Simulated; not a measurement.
HfBrN:
```
HfBrN
1.0
    3.56214     0.00000     0.00000
    0.00000     4.10158     0.00000
    0.00000     0.00000     8.78087
Hf Br N
2 2 2
Direct
  0.50000   0.00000   0.09815
  0.00000   0.50000   0.90185
  0.50000   0.50000   0.66566
  0.00000   0.00000   0.33434
  0.50000   0.50000   0.03450
  0.00000   0.00000   0.96550
```

x, y and z are the axes in which the lattice vectors are written.

Q: Give the high-frequency dielectric tensor and the Born effective charge tensors of the independent atoms from DFPT, the unnamed program at the r²SCAN+D4 level (PAW).

A: 
ε∞:
```
5.83  0.00  0.00
0.00  5.16  0.00
0.00  0.00  3.76
```
Z* of atom 1 (Hf), rows: field, columns: displacement, in e:
```
6.18  0.00  0.00
0.00  5.46  0.00
0.00  0.00  2.50
```
Z* of atom 3 (Br), rows: field, columns: displacement, in e:
```
-1.77   0.00   0.00
 0.00  -0.38   0.00
 0.00   0.00  -1.02
```
Z* of atom 5 (N), rows: field, columns: displacement, in e:
```
-4.41   0.00   0.00
 0.00  -5.08   0.00
 0.00   0.00  -1.48
```

Static charges for comparison (Bader): Hf1 +2.42, Br3 -0.66, N5 -1.76 e. Born charges measure polarisation by displacement and can exceed these by far.

Space group Pmmn. The first step of the workflow began from a Materials Project structure, measured or hypothetical; the Crystallography Open Database files this formula in space group No. 59, but the cells were not matched. Whether it is the stable phase at ambient conditions was not checked. The r²SCAN+D4 relaxation kept the symmetry of its start; of distortions, only those at the zone centre were tested. The run is not spin-polarised. Scalar-relativistic: spin–orbit coupling is off unless named, which matters more the heavier the elements.

Potentials: the later of the program's two PAW sets.
